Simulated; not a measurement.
Ru:
```yaml
crystal:
  lattice:
    - [2.54002, 0.00000, 0.00000]
    - [-1.27001, 2.19973, 0.00000]
    - [0.00000, 0.00000, 26.00000]
  atoms:
    - { symbol: Ru, position: [0.00000, 0.00000, 0.50000] }
```
The run is spin-polarised; directions of the spins, atom by atom: ↑.
The layer is periodic in x and y and isolated along z.

In-plane strain on the PBE-relaxed layer, atoms relaxed; plane-wave PAW PBE. Strained cells keep their symmetry and size, so buckling under compression is not allowed; words on stability below refer to the unstrained layer.

| strain x / y (%) | ΔE (meV/atom) | tension xx (N/m) | tension yy (N/m) | work function (eV) |
|---|---|---|---|---|
| -4 / -4 | 134.3 | -10.99 | -10.99 | 5.64 |
| -2 / -2 | [?] | [?] | [?] | [?] |
| -1 / 0 | 2.0 | -1.21 | -0.85 | 5.60 |
| 0 / 0 | 0.0 | 0.00 | 0.00 | 5.58 |
| 1 / 0 | 1.7 | 0.99 | 0.76 | 5.56 |
| 2 / 2 | 23.6 | 3.23 | 3.23 | 5.52 |
| 4 / 4 | [?] | [?] | [?] | [?] |

What belongs in the gaps?


- 4 / 4, ΔE (meV/atom): 88.3
- 4 / 4, tension xx (N/m): 5.63
- 4 / 4, tension yy (N/m): 5.63
- 4 / 4, work function (eV): 5.43
- -2 / -2, ΔE (meV/atom): 30.2
- -2 / -2, tension xx (N/m): -4.68
- -2 / -2, tension yy (N/m): -4.68
- -2 / -2, work function (eV): 5.62

Space group P6/mmm (flat triangular-type). The layer was typed in or built on a layer type; whether it exists free-standing was not checked. It is flat by the symmetry kept. The PBE relaxation kept the symmetry of its start; its stability against distortions is not shown here. Spin order of the final state: ferromagnetic, chosen from 2 collinear starts compared on coarse meshes (ties went to the first, and starts can fall back to one state), not a proven ground state. Spin–orbit coupling is left out wherever it is not named.

Potentials: the later of the program's two PAW sets.
